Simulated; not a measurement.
GaInZnO$_{4}$:
```
CELL_PARAMETERS angstrom
      3.24135     0.00000     0.00000
     -1.62067     2.80709     0.00000
      0.00000     0.00000    40.00000
ATOMIC_POSITIONS crystal
  O  0.00000 0.00000 0.58669
  Ga 0.33333 0.66667 0.42622
  O  0.33333 0.66667 0.47161
  Zn 0.66667 0.33333 0.58271
  O  0.66667 0.33333 0.52670
  In 0.00000 0.00000 0.50423
  O  0.00000 0.00000 0.41331
```
The layer is periodic in x and y and isolated along z.

Relaxed with r²SCAN+D4. Special points in fractions of this cell's reciprocal vectors: Γ (0.000, 0.000, 0.000); M (0.500, 0.000, 0.000); K (0.333, 0.333, 0.000).

Task: List the band energies nearest the Fermi level at these points for plane-wave PAW r²SCAN+D4.

Result: In eV from the Fermi level; about four levels below and three above (degenerate sets whole), none deeper than 8.9 eV; … stands for higher levels left out; points with the same levels are listed once.

| k | below | above |
|---|---|---|
| Γ | -2.55 -2.55 -1.96 -0.91 | 0.24 0.24 1.70 |
| M | -2.79 -2.49 -1.66 -0.76 | 2.49 … |
| K | -4.02 -3.24 -2.23 -0.66 | … |

Space group P3m1 (InGaZnO4 single slab-type). The layer was typed in or built on a layer type; whether it exists free-standing was not checked. Symmetry was held in the r²SCAN+D4 relaxation; its stability against distortions is not shown here. Scalar-relativistic: spin–orbit coupling is off unless named, which matters more the heavier the elements.

Potentials: the later of the program's two PAW sets.
